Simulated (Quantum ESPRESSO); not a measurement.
```cif
data_Be2Te2
_chemical_formula_sum 'Be2 Te2'
_space_group_name_H-M_alt 'P 1'
_space_group_IT_number 1
_cell_length_a 3.95085
_cell_length_b 3.95085
_cell_length_c 6.51767
_cell_angle_alpha 90.000
_cell_angle_beta 90.000
_cell_angle_gamma 120.000
loop_
_space_group_symop_operation_xyz
  'x, y, z'
loop_
_atom_site_label
_atom_site_type_symbol
_atom_site_fract_x
_atom_site_fract_y
_atom_site_fract_z
_atom_site_occupancy
Be1 Be 0.66667 0.33333 0.50066 1
Be2 Be 0.33333 0.66667 0.00066 1
Te1 Te 0.66667 0.33333 0.87434 1
Te2 Te 0.33333 0.66667 0.37434 1
```

Cell and atoms were relaxed with PBEsol from Materials Project entry mp-1183441, within its symmetry.

### Question
What does PBE (stringent potentials; pw.x of Quantum ESPRESSO, ONCV potentials, no spin-orbit coupling) give for the electronic structure near the Fermi level?

### Answer
The PBE gap is indirect, 2.19 eV, from Γ to M; the smallest direct gap is 2.80 eV. Without spin-orbit coupling, band edges of such heavy elements can be off by tenths of an eV.

This is not the ordinary phase of the substance; no match was found in the copy of COD used, and its stability was not checked.
